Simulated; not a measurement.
**How far is this HfTaN3 from the hull?**

Computed with DFT PBE, scalar-relativistic, plane waves, PAW. Settings: cutoff 420 eV, Γ-centred meshes spaced at most about 0.3 Å⁻¹, and about 0.25 Å⁻¹ or finer for metals (2π included), Gaussian smearing. No spin polarisation.

Formation energies are uncorrected and refer to the elements' standard structures at the same level (N₂ as a molecule).

All energies are static (0 K, no zero-point motion). Spin–orbit coupling, which can matter for Hf and Ta, is left out.

The competitors are the elements and 15 reference phases of this chemical system (from databases or known types, among them Hf2N, Hf3N2, Hf3N4, Hf3Ta, Hf4N3, HfN, HfTa, HfTaN2), relaxed at the same level; other known phases may be missing.

The candidate was reached from: GaNi3As type (P-6m2).

```cif
data_structure
_symmetry_space_group_name_H-M 'P-6m2'
_symmetry_Int_Tables_number 187
_cell_length_a 3.6707
_cell_length_b 3.6707
_cell_length_c 4.7410
_cell_angle_alpha 90.000
_cell_angle_beta 90.000
_cell_angle_gamma 120.000
_cell_volume 55.32
loop_
_atom_site_label
_atom_site_type_symbol
_atom_site_symmetry_multiplicity
_atom_site_Wyckoff_symbol
_atom_site_fract_x
_atom_site_fract_y
_atom_site_fract_z
_atom_site_occupancy
Hf1 Hf 1 b 0.00000 0.00000 0.50000 1
Ta1 Ta 1 c 0.33333 0.66667 0.00000 1
N1 N 2 i 0.66667 0.33333 0.85279 1
N2 N 1 d 0.33333 0.66667 0.50000 1
```

The lowest competing mixture at this composition:

```tsv
phase	space group	source	share of atoms	ΔE_f (eV/atom)
Hf3N4	Pnma (No. 62)	Materials Project	0.4667	-1.581
Ta3N5	Cmcm (No. 63)	COD	0.5333	-1.039
```

**Question.** What are the hull's energy here, the candidate's formation energy and its margin?

**Answer.** The hull lies at -1.292 eV/atom, the weighted sum of the last column. The candidate has -0.417 eV/atom, which is 0.88 eV/atom above it (0.87 eV/atom from unrounded values). The candidate matches no cell in the subsets of the Crystallography Open Database and the Materials Project at hand. A phase this far over the hull is unlikely to be made. It holds N–N pairs (shortest 1.40 Å).
